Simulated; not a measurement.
La₃In:
```xyz
4
Lattice="5.0774 0.0000 0.0000 0.0000 5.0774 0.0000 0.0000 0.0000 5.0774" Properties=species:S:1:pos:R:3 pbc="T T T"
La     0.0000     2.5387     2.5387
La     2.5387     0.0000     2.5387
La     2.5387     2.5387     0.0000
In     0.0000     0.0000     0.0000
```

Relaxed with PBE. Special points in fractions of this cell's reciprocal vectors: Γ (0.000, 0.000, 0.000); X (0.000, 0.500, 0.000); M (0.500, 0.500, 0.000); R (0.500, 0.500, 0.500).

Problem. List the band energies nearest the Fermi level at these points for the unnamed program at the PBE level (PAW).

Solution. In eV from the Fermi level; about four levels below and three above (degenerate sets whole), none deeper than 8.9 eV; points with the same levels are listed once.

```csv
k,below,above
Γ,-0.90 -0.90 -0.85 -0.85 -0.85,0.78 0.78 0.78
X,-1.22 -0.73 -0.73 -0.56,0.59 1.00 1.08
M,-1.37 -1.37 -0.03 -0.03,0.23 0.64 1.02 1.02
R,-5.33 -1.11 -1.11 -1.11,0.25 0.25 0.25
```

Space group Pm-3m (Cu3Au type). The workflow started from an entry of the Crystallography Open Database (COD). Whether it is the stable phase at ambient conditions was not checked. The PBE relaxation kept the symmetry of its start; whether a distortion lowers the energy is not shown. Spin–orbit coupling is left out wherever it is not named.

Potentials: the later of the program's two PAW sets.
